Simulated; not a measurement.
The relaxed structure here is a generated cell of NbAs: the first start was made by placing the elements on the sites of a structure type, and the end was not matched to a known phase here, so it may be hypothetical.

One stationary structure of NbAs. All values below come from r2SCAN (plane waves to 500 eV, PAW, scalar-relativistic).

```xyz
2
Lattice="3.4271 0.0000 0.0000 -1.7136 2.9680 0.0000 0.0000 0.0000 3.4605" Properties=species:S:1:pos:R:3 pbc="T T T"
Nb     0.0000     0.0000     0.0000
As     1.7136     0.9893     1.7302
```

Problem. Determine the symmetry and give the standard cell with its independent sites.

Solution. Space group P-6m2 (No. 187); a = 3.4271 Å, b = 3.4271 Å, c = 3.4605 Å, α = 90.00°, β = 90.00°, γ = 120.00°

| atom | site | symmetry | x | y | z |
|---|---|---|---|---|---|
| Nb | 1a | -6m2 | 0.0000 | 0.0000 | 0.0000 |
| As | 1f | -6m2 | 0.6667 | 0.3333 | 0.5000 |

This is the AFLOW prototype AB_hP2_187_d_a (B_h, as in WC).

Problem. Give the shortest distances between elements (the closest pairs, up to four, under 3.6 Å).

Solution. As–Nb 2.63 Å; Nb–Nb 3.43 Å; As–As 3.43 Å.

* **Volume per atom**: 17.60 Å³
* **Density**: 7.92 g/cm³
* **Band gap**: no gap (metallic)
* **Density of states at the Fermi level**: about 0.16 states/eV/atom (0.05 eV Fermi–Dirac broadening, 16×16×13 k-mesh)

No spin polarisation in the result.

The run could not lose the symmetry of its start: the end is stationary, and may be a saddle point rather than a minimum.

All atoms sit on sites fixed by symmetry, so only the cell could relax.
